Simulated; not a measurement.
Bi2Te2Pb6S7: Quadrupolar parameters

The cell is an entry of the Crystallography Open Database (COD; perhaps a calculated or model structure), ions relaxed with PBE at fixed cell.

```cif
data_structure
_symmetry_space_group_name_H-M 'P 1'
_symmetry_Int_Tables_number 1
_cell_length_a 30.8561
_cell_length_b 30.8561
_cell_length_c 30.8561
_cell_angle_alpha 7.883
_cell_angle_beta 7.883
_cell_angle_gamma 7.883
_cell_volume 479.28
loop_
_atom_site_label
_atom_site_type_symbol
_atom_site_fract_x
_atom_site_fract_y
_atom_site_fract_z
_atom_site_occupancy
Bi1 Bi 0.03608 0.03608 0.03608 1
Bi2 Bi 0.96392 0.96392 0.96392 1
Te3 Te 0.68323 0.68323 0.68323 1
Te4 Te 0.31677 0.31677 0.31677 1
Pb5 Pb 0.74030 0.74030 0.74030 1
Pb6 Pb 0.25970 0.25970 0.25970 1
Pb7 Pb 0.44419 0.44419 0.44419 1
Pb8 Pb 0.55581 0.55581 0.55581 1
Pb9 Pb 0.14807 0.14807 0.14807 1
Pb10 Pb 0.85193 0.85193 0.85193 1
S11 S 0.38849 0.38849 0.38849 1
S12 S 0.61151 0.61151 0.61151 1
S13 S 0.09229 0.09229 0.09229 1
S14 S 0.90771 0.90771 0.90771 1
S15 S 0.79614 0.79614 0.79614 1
S16 S 0.20386 0.20386 0.20386 1
S17 S 0.50000 0.50000 0.50000 1
```

Atoms are numbered from 1 in the order listed; like atoms form one site, named after its first atom.

Level of theory: DFT, r2SCAN, plane waves and PAW, scalar-relativistic, 500 eV cutoff, Γ-centred 8×8×8 k-points, Fermi–Dirac smearing 0.02 eV.

V_zz is the principal component of the electric field gradient with the largest magnitude, η = (V_xx − V_yy)/V_zz and C_Q = eQV_zz/h.

²⁰⁹Bi: I = 9/2, Q = -516.0 mb; ³³S: I = 3/2, Q = -69.40 mb. Nuclear quadrupole moments: year-2017 set (Pyykkö).

Q: Give the quadrupolar parameters of the distinct sites.

A: 

```csv
site,atoms (order as listed),first shell,"V_xx, V_yy, V_zz (10²¹ V/m²)",η,C_Q (MHz)
Bi,"1, 2","3 S at 3.02 Å, 3 Te at 3.04 Å","0.19, 0.19, -0.38",0.00,4.68
Te,"3, 4",3 Bi at 3.04 Å,"-0.49, -0.49, 0.98",0.00,–
Pb5,"5, 6",6 S at 2.98–2.99 Å,"-0.17, -0.17, 0.34",0.00,–
Pb7,"7, 8",6 S at 2.99 Å,"-0.12, -0.12, 0.23",0.00,–
Pb9,"9, 10",6 S at 2.99 Å,"-0.097, -0.097, 0.19",0.00,–
S11,"11, 12","3 Pb at 2.98 Å, 3 Bi at 3.02 Å","-0.12, -0.12, 0.24",0.00,-0.409
S13,"13, 14",6 Pb at 2.99 Å,"0.074, 0.074, -0.15",0.00,0.249
S15,"15, 16",6 Pb at 2.99 Å,"0.083, 0.083, -0.17",0.00,0.277
S17,17,6 Pb at 2.99 Å,"0.085, 0.085, -0.17",0.00,0.284
```

An axis of threefold or higher order runs through Bi, Te, Pb5, Pb7, Pb9 and S11 and others, so V_zz lies along it and η is zero.

Te, Pb have no stable isotope with a ground-state quadrupole moment in the table, so no C_Q is given.

Spin–orbit coupling is left out, which by the program's warning shifts gradients at and beside heavy atoms such as Bi and Pb by some per cent, and by up to a factor of two. With a gap of 0.7 eV on this mesh, small gradients can still move by 0.1 × 10²¹ V/m² or more as the k-mesh gets denser.

Cost: the run behind this (17 atoms in its input) took 11 min (wall time) on 2 threads of Arm Neoverse N1, with a peak memory of 3.8 GiB. Command: `dft run input.yaml --threads 2 --pin off --max-ram 5120MiB --backend cpu --events-out ev --progress --plain --runs-dir out`. The host was shared with other jobs. The program was a development build.
